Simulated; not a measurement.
SmS:
```cif
data_SSm
_chemical_formula_sum 'Sm1 S1'
_space_group_name_H-M_alt 'P 1'
_space_group_IT_number 1
_cell_length_a 4.13024
_cell_length_b 4.13024
_cell_length_c 4.13024
_cell_angle_alpha 60.000
_cell_angle_beta 60.000
_cell_angle_gamma 60.000
loop_
_space_group_symop_operation_xyz
  'x, y, z'
loop_
_atom_site_label
_atom_site_type_symbol
_atom_site_fract_x
_atom_site_fract_y
_atom_site_fract_z
_atom_site_occupancy
Sm1 Sm 0.50000 0.50000 0.50000 1
S1 S 0.00000 0.00000 0.00000 1
```
Starting moments (μB, in the order of the atoms Sm S): 6.0 -0.1.

Relaxed with r²SCAN.

**Question.** Which orbitals make up the states near the Fermi level in DFT-r²SCAN with PAW potentials?

**Answer.** Within 0.5 eV of the Fermi level: Sm 4f 87 %, Sm 5d 11 %. Projections are on Löwdin-orthogonalised atomic valence shells; empty p or d shells of many metals are not among them.

**Question.** Tabulate the density of states.

**Answer.** States/eV per cell of 2 atoms, in 0.25 eV bins, energy from the Fermi level.

```csv
E (eV),total,Sm 4f,Sm 5d,S 3p
-7.85,0.00,0.00,0.00,0.00
-7.60,0.00,0.00,0.00,0.00
-7.35,0.00,0.00,0.00,0.00
-7.10,0.00,0.00,0.00,0.00
-6.85,0.00,0.00,0.00,0.00
-6.60,0.00,0.00,0.00,0.00
-6.35,0.00,0.00,0.00,0.00
-6.10,0.00,0.00,0.00,0.00
-5.85,0.15,0.00,0.04,0.08
-5.60,0.55,0.00,0.13,0.33
-5.35,1.33,0.01,0.28,0.84
-5.10,1.97,0.02,0.35,1.31
-4.85,1.76,0.02,0.27,1.24
-4.60,1.24,0.02,0.17,0.93
-4.35,4.57,0.05,0.98,3.41
-4.10,5.37,0.09,0.98,4.14
-3.85,3.66,0.11,0.55,2.90
-3.60,2.39,0.11,0.25,1.97
-3.35,0.92,0.05,0.06,0.79
-3.10,0.09,0.00,0.00,0.08
-2.85,0.00,0.00,0.00,0.00
-2.60,0.00,0.00,0.00,0.00
-2.35,0.00,0.00,0.00,0.00
-2.10,0.00,0.00,0.00,0.00
-1.85,0.00,0.00,0.00,0.00
-1.60,0.00,0.00,0.00,0.00
-1.35,0.00,0.00,0.00,0.00
-1.10,12.00,11.73,0.19,0.06
-0.85,0.10,0.04,0.06,0.00
-0.60,0.30,0.13,0.16,0.01
-0.35,5.32,4.79,0.47,0.01
-0.10,6.41,6.05,0.26,0.08
0.15,0.76,0.42,0.27,0.05
0.40,0.77,0.32,0.38,0.06
0.65,2.27,1.73,0.42,0.07
0.90,2.47,1.91,0.49,0.05
1.15,1.01,0.22,0.67,0.06
1.40,1.06,0.13,0.78,0.08
1.65,1.15,0.11,0.84,0.09
1.90,1.21,0.10,0.88,0.09
2.15,1.31,0.10,0.95,0.09
2.40,1.41,0.10,0.99,0.08
2.65,1.45,0.11,1.00,0.08
2.90,1.75,0.11,1.22,0.11
3.15,2.12,0.16,1.46,0.14
3.40,2.47,0.30,1.60,0.16
3.65,3.37,0.84,1.82,0.19
3.90,5.76,3.13,1.87,0.21
4.15,4.31,1.42,1.91,0.23
4.40,4.31,1.78,1.66,0.20
4.65,6.82,4.27,1.64,0.21
```

Space group Fm-3m (rock salt). The workflow started from an entry of the Crystallography Open Database (COD). The r²SCAN relaxation kept the symmetry of its start; whether a distortion lowers the energy is not shown. The final state is ferromagnetic, the only order run, not a proven ground state. The cell computed holds one magnetic atom, so no antiferromagnetic order was within reach. The 4f shell is in the valence, and the state reached may lie above the lowest one. Other orbital occupations within this spin state were not tried. No Hubbard U is applied. At ambient pressure rock-salt SmS (the black phase) is a semiconductor without magnetic order, so the metal found here is not the real ground state: semilocal functionals without U can close such a gap. Spin–orbit coupling is left out wherever it is not named.

Potentials: the later of the program's two PAW sets.
